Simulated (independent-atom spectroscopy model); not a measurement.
# La₃YSb₃: electron backscattering and penetration

Material: La₃YSb₃, density 6.551 g/cm³ (from a DFT-relaxed cell). Monte Carlo simulation with 6000 electron tracks, free-atom Dirac elastic cross sections and the Joy-Luo stopping power; no straggling, secondaries or channelling.

Beam tilt 0° from the normal.

| beam (keV) | backscatter coefficient | mean exit energy / beam energy | depth holding 99 % of tracks (nm) | median deposition depth (nm) | radius holding 90 % of exits (nm) |
| --- | --- | --- | --- | --- | --- |
| 7 | 0.39 | 0.74 | 290 | 84 | 150 |
| 15 | 0.41 | 0.74 | 930 | 270 | 490 |
| 25 | 0.40 | 0.75 | 2100 | 610 | 1100 |

Run: 2.1 s of CPU time on 1 thread of Intel(R) Xeon(R) Processor @ 2.60GHz (shared host), peak memory 0.87 GiB.
